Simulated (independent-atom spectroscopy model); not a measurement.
**Sr₂ZnReO₆: neutron scattering length density**

Material: Sr₂ZnReO₆, density 6.97 g/cm³ (from a cell in the Crystallography Open Database). Calculated from tabulated bound coherent scattering lengths (real part) and cross sections, with absorption scaled as 1/v; nuclear scattering only.

Wavelength 1.54 Å.

```
Scattering length density                                : 5.12 × 10⁻⁶ Å⁻²
Critical q                                               : 0.0160 Å⁻¹
Absorption coefficient                                   : 0.642 cm⁻¹
Incoherent coefficient                                   : 0.00881 cm⁻¹
N × coherent cross section (no crystal structure)        : 0.421 cm⁻¹
1/e length, absorption and incoherent                    : 15.4 mm
X-ray scattering length density at Cu Kα (rₑNΣf₁, Henke) : 50.3 × 10⁻⁶ Å⁻²
```
